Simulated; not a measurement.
Input:

Input:
```yaml
crystal:
  lattice:
    - [3.9436379893, 0.0, 0.0]
    - [-1.9718189946, 3.4152906821, 0.0]
    - [0.0, 0.0, 6.7509267901]
  atoms:
    - { symbol: Na, position: [0.0, 0.0, 0.0245467867] }
    - { symbol: Li, position: [0.3333333333, 0.6666666667, 0.3560220465] }
    - { symbol: Zn, position: [0.6666666667, 0.3333333333, 0.612981017] }
    - { symbol: S, position: [0.3333333333, 0.6666666667, 0.7350103161] }
    - { symbol: S, position: [0.6666666667, 0.3333333333, 0.2714298337] }
kpoints:
  mp_grid: { grid: [8, 8, 4] }
hamiltonian:
  xc: r2scan
  pseudopotentials: { kind: paw }
scf:
  occupations: { method: gaussian, width: 0.01 }
relax:
  f_tol: 0.01
  max_steps: 60
  cell: { stress_tol: 0.015 }
output: { eigenvalues: true }
```

Output (shortened):

```
Pseudopotential: Na, paw, valence charge 9
Pseudopotential: Li, paw, valence charge 3
Pseudopotential: Zn, paw, valence charge 12
Pseudopotential: S, paw, valence charge 6
Functional definition: r2SCAN
Crystal: 5 atoms, lattice volume = 90.926 Å³
Basis set: ecut = 500 eV, 2311 PW (Γ), exchange–correlation on 120×120×200 points (64 copies of the dense FFT grid, shifted against one another)
Bands: 23, of which v1, the nominal top of the filled ones, is band 18 counted from 1 (17 counted from 0)
Symmetry: 6 space group operations
Space group: P3m1 (ITA 156), of the structure as read, at distance tolerance 4.5e-5 Å
k-points: 35 of 256 (time reversal used)
SCF iter   1: F=—  HF=-6837.297472 eV  |F-HF|=—  |Δ(HF+E_count)|=         —  Δρ=1.13e-2  dr2=5.86e-2  dr2_τ=1.39e-2  ethr=1.77e-3  ⟨swp⟩=6.3  Hψ=4031  notcnv=0
preconditioner: auto → Resta (q_TF=auto, 2.338 Å⁻¹)
SCF iter   2: F=—  HF=-6837.339632 eV  |F-HF|=—  |Δ(HF+E_count)|=   4.22e-2  Δρ=2.59e-3  dr2=6.43e-3  dr2_τ=5.01e-4  ethr=1.63e-4  ⟨swp⟩=2.0  Hψ=1702  notcnv=0  defer=35
SCF iter   3: F=—  HF=-6837.337913 eV  |F-HF|=—  |Δ(HF+E_count)|=   1.72e-3  Δρ=2.55e-3  dr2=3.51e-3  dr2_τ=7.34e-5  ethr=1.79e-5  ⟨swp⟩=2.1  Hψ=1299  notcnv=0  defer=35
SCF iter   4: F=—  HF=-6837.337668 eV  |F-HF|=—  |Δ(HF+E_count)|=   2.45e-4  Δρ=8.35e-4  dr2=4.82e-4  dr2_τ=7.60e-6  ethr=9.75e-6  ⟨swp⟩=2.3  Hψ=1216  notcnv=0  defer=35
SCF iter   5: F=—  HF=-6837.337652 eV  |F-HF|=—  |Δ(HF+E_count)|=   1.62e-5  Δρ=1.54e-4  dr2=2.98e-5  dr2_τ=5.18e-7  ethr=1.34e-6  ⟨swp⟩=3.0  Hψ=1510  notcnv=0  defer=35
SCF iter   6: F=—  HF=-6837.337657 eV  |F-HF|=—  |Δ(HF+E_count)|=   5.27e-6  Δρ=2.40e-5  dr2=1.11e-6  dr2_τ=2.22e-8  ethr=8.29e-8  ⟨swp⟩=2.1  Hψ=1001  notcnv=0  defer=35
SCF iter   7: F=-6837.337657 eV  HF=-6837.337657 eV  |F-HF|=1.41e-8  |Δ(HF+E_count)|=   1.57e-7  Δρ=9.00e-6  dr2=8.86e-8  dr2_τ=1.69e-9  ethr=2.78e-10  ⟨swp⟩=7.2  Hψ=4165  notcnv=0
SCF 1 converged in 7 iterations: F = -6837.337657 eV  dr2 = 8.86e-8
relax step   1: F+E_penalty+E_count = -6837.33765741 eV  Δ(F+E_penalty+E_count) = +0.000e0 eV  max|allowed force component| = 2.233e-3 eV/Å  Δτ_max = 0.0000 Å  P = +0.001 GPa  Ω = 90.926 Å³  (7 SCF iters, dr2 threshold 1.00e-7 eV, accepted)
Crystal: 5 atoms, lattice volume = 90.926 Å³
iter 1 solved again at ethr=2.45e-7 eV; its pass at ethr=3.10e-3 eV (dr2=8.83e-5 eV) is discarded
SCF iter   1: F=—  HF=-6837.337655 eV  |F-HF|=—  |Δ(HF+E_count)|=         —  Δρ=9.44e-6  dr2=9.33e-8  dr2_τ=1.59e-9  ethr=2.45e-7  ⟨swp⟩=3.0  Hψ=6024  notcnv=0
preconditioner: auto → Resta (q_TF=auto, 2.338 Å⁻¹)
SCF iter   2: F=—  HF=-6837.337657 eV  |F-HF|=—  |Δ(HF+E_count)|=   2.42e-6  Δρ=4.65e-6  dr2=3.60e-8  dr2_τ=6.24e-10  ethr=2.59e-10  ⟨swp⟩=2.1  Hψ=1428  notcnv=0
SCF iter   3: F=—  HF=-6837.337657 eV  |F-HF|=—  |Δ(HF+E_count)|=   1.65e-8  Δρ=4.12e-6  dr2=1.21e-8  dr2_τ=2.27e-10  ethr=1.00e-10  ⟨swp⟩=2.0  Hψ=1190  notcnv=0
SCF iter   4: F=—  HF=-6837.337657 eV  |F-HF|=—  |Δ(HF+E_count)|=   3.73e-9  Δρ=1.19e-6  dr2=1.49e-9  dr2_τ=6.88e-11  ethr=3.36e-11  ⟨swp⟩=2.0  Hψ=1156  notcnv=0
SCF iter   5: F=—  HF=-6837.337657 eV  |F-HF|=—  |Δ(HF+E_count)|=  5.18e-11  Δρ=4.18e-7  dr2=2.36e-10  dr2_τ=2.60e-12  ethr=4.13e-12  ⟨swp⟩=2.0  Hψ=1128  notcnv=0
SCF iter   6: F=—  HF=-6837.337657 eV  |F-HF|=—  |Δ(HF+E_count)|=  5.09e-11  Δρ=1.16e-7  dr2=1.38e-11  dr2_τ=7.42e-13  ethr=1.00e-12  ⟨swp⟩=2.1  Hψ=1063  notcnv=0
SCF iter   7: F=-6837.337657 eV  HF=-6837.337657 eV  |F-HF|=2.73e-12  |Δ(HF+E_count)|=  1.82e-12  Δρ=2.52e-8  dr2=6.41e-13  dr2_τ=5.10e-14  ethr=1.00e-12  ⟨swp⟩=5.0  Hψ=3372  notcnv=0
SCF 2 converged in 7 iterations: F = -6837.337657 eV  dr2 = 6.41e-13
relax step   2: F+E_penalty+E_count = -6837.33765743 eV  Δ(F+E_penalty+E_count) = -1.668e-8 eV  max|allowed force component| = 2.169e-3 eV/Å  Δτ_max = 0.0000 Å  P = +0.001 GPa  Ω = 90.926 Å³  stress off target by 8.14e-3 GPa  SCF on the basis re-selected at …
basis re-selected at this cell: Δ(F+E_penalty+E_count) = -1.668e-8 eV, ΔP = +0.000 GPa vs the last step
the relaxation is at rest under the 6 symmetry operations that the run kept from its start: a minimum is not shown …
SCF converged after 7 iterations
Free energy (F): -6837.337657 eV
Harris-Foulkes:  -6837.337657 eV  (|F-HF|=2.73e-12)
Internal energy: -6837.337657 eV  (E = F + TS)
E sigma→0 (E₀):  -6837.337657 eV
Fermi energy:    5.360427 eV
--- Per-component energies (eV) ---
  E_band       = -320.784682
  E_kinetic    = 489.301316
  E_local      = -3655.866963  (includes V_loc(G=0)·N_el)
  E_nonlocal   = 757.921846
  E_hartree    = 1438.072160
  E_xc         = -356.408350
  E_vxc        = -315.179495  (∫ρ·V_xc dr)
  E_paw        = -3359.531987  (= ΣΔE_a)
  E_vpaw       = -490.825271  (= ΣTr[D̂ρ^β])
  E_aug_tail   = -0.000149  (compensation charges beyond the density's cutoff)
  E_vtau       = 17.719717  (kinetic-family band-sum trace: ∫τ·v_τ [+ j·A + Jᵃ·Aᵃ] dr)
  E_ewald      = -2150.397110
  E_core_change = -0.428420  (= ΣΔE_core)
  E_smearing   =  0.000000  (= −TS)
  E_closure    = 0.000000  (closes the sum)
  Σ components = -6837.337657   (vs F -6837.337657, Δ=0.00e0)
  [band-id]    e_kinetic+e_local+e_nonlocal+2·e_hartree+e_vxc+e_vpaw+e_augmentation_tail+e_vtau = -320.784680   (vs E_band -320.784682, Δ=2.61e-6)
--- Forces (eV/Å), atoms counted from 1 ---
  atom   1  Na     0.00000000     0.00000000     0.00149075
  atom   2  Li     0.00000000     0.00000000    -0.00222623
  atom   3  Zn     0.00000000     0.00000000     0.00067647
  atom   4  S      0.00000000     0.00000000    -0.00159425
  atom   5  S      0.00000000     0.00000000     0.00136830
  max |Σ_I F_I| component: 2.85e-4 eV/Å
--- Stress (GPa, compression-positive) ---
       -0.002630       0.000000       0.000000
        0.000000      -0.002630       0.000000
        0.000000       0.000000       0.008140
  P = ⅓ Tr σ = 0.0010 GPa (0.010 kbar)
--- Band table (eV; the first three rows and the last of 35) ---
  k-point 0: bands = ["-48.7424", "-41.2030", "-19.1614", "-19.1562", "-19.1562", "-8.8144", "-7.4555", "-2.2900", "-2.2900", "-2.0363", "-1.9534", "-1.9534", "-0.0626", "3.2213", "3.2213", "3.8561", "4.1241", "4.1241", "6.5967", "9.6604", "10.9120", "10.9120", "11.6126"]
  k-point 1: bands = ["-48.7424", "-41.2030", "-19.1614", "-19.1562", "-19.1562", "-8.7899", "-7.4981", "-2.2901", "-2.2901", "-2.0890", "-1.9537", "-1.9537", "0.2717", "3.2322", "3.2533", "3.2533", "4.0840", "4.0840", "7.0084", "9.9535", "10.8663", "10.8663", "11.4475"]
  k-point 2: bands = ["-48.7424", "-41.2030", "-19.1614", "-19.1562", "-19.1562", "-8.7638", "-7.5420", "-2.2902", "-2.2902", "-2.1335", "-1.9540", "-1.9540", "0.7174", "2.5765", "3.2886", "3.2886", "4.0406", "4.0406", "7.3143", "10.4844", "10.8286", "10.8286", "11.3768"]
  k-point 34: bands = ["-48.7418", "-41.2020", "-19.1717", "-19.1664", "-19.1560", "-8.0721", "-7.2082", "-2.1850", "-2.0594", "-1.9949", "-1.9574", "-1.7349", "-0.5990", "0.9220", "1.7778", "2.3547", "2.8637", "3.2261", "8.9630", "9.6724", "10.4609", "10.8401", "12.1116"]
--- Relaxed structure (1 steps of the walk, 1 accepted, 1 SCFs on fresh bases) ---
  F+E_penalty+E_count = -6837.33765743 eV   max|allowed force component| = 2.169e-3 eV/Å   (the final SCF, on the basis selected at the relaxed cell)
  cell:  # Å, volume = 90.9260 Å³
    - [3.943637989321256, -2.8867502766008728e-11, 0.0]
    - [-1.971818994635628, 3.415290682096026, 0.0]
    - [0.0, 0.0, 6.7509267901]
  atoms:
    - { symbol: Na, position: [0.0, 0.0, 0.024546786699999996] }
    - { symbol: Li, position: [0.3333333333333333, 0.6666666666666665, 0.35602204649999997] }
    - { symbol: Zn, position: [0.6666666666666666, 0.33333333333333326, 0.6129810169999999] }
    - { symbol: S, position: [0.3333333333333333, 0.6666666666666665, 0.7350103161] }
    - { symbol: S, position: [0.6666666666666666, 0.33333333333333326, 0.27142983369999996] }
```

Cost: around 60 core-seconds (rough) on shared cores.

The workflow started from a Materials Project entry (that database holds measured and hypothetical structures alike); the Crystallography Open Database copy checked does not list it. Whether it is the stable phase at ambient conditions was not checked. The cell was relaxed with r²SCAN under the symmetry of its start; whether a distortion lowers the energy is not shown.

Potentials: the later of the program's two PAW sets.

The program is a plane-wave DFT code.
